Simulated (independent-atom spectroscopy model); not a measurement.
**Electron backscattering and penetration of Zr**

Material: Zr, density 6.51 g/cm³ (nominal value). Monte Carlo simulation with 6000 electron tracks, free-atom Dirac elastic cross sections and the Joy-Luo stopping power; no straggling, secondaries or channelling.

Beam tilt 70° from the normal.

```tsv
beam (keV)	backscatter coefficient	mean exit energy / beam energy	depth holding 99 % of tracks (nm)	median deposition depth (nm)	radius holding 90 % of exits (nm)
3	0.60	0.79	64	14	39
5	0.60	0.81	140	32	81
20	0.62	0.83	1200	330	730
```

Run: 0.60 s of CPU time on 1 thread of Intel(R) Xeon(R) Processor @ 2.60GHz (shared host), peak memory 0.87 GiB.
